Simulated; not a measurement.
Given:

LaP:
```xyz
2
Lattice="0.0000 3.0363 3.0363 3.0363 0.0000 3.0363 3.0363 3.0363 0.0000" Properties=species:S:1:pos:R:3 pbc="T T T"
P      3.0363     3.0363     3.0363
La     0.0000     0.0000     0.0000
```

This is the r²SCAN-relaxed structure.

Problem. All from the unnamed program at the r²SCAN level (PAW), unless another level is named. Give the Bader charges.

Solution. P -1.73, La +1.73 e.

Space group Fm-3m (rock salt). The workflow started from an entry of the Crystallography Open Database (COD). Whether it is the stable phase at ambient conditions was not checked. The r²SCAN relaxation kept the symmetry of its start; its stability against distortions is not shown here. Spin–orbit coupling is left out wherever it is not named.

Potentials: the later of the program's two PAW sets.
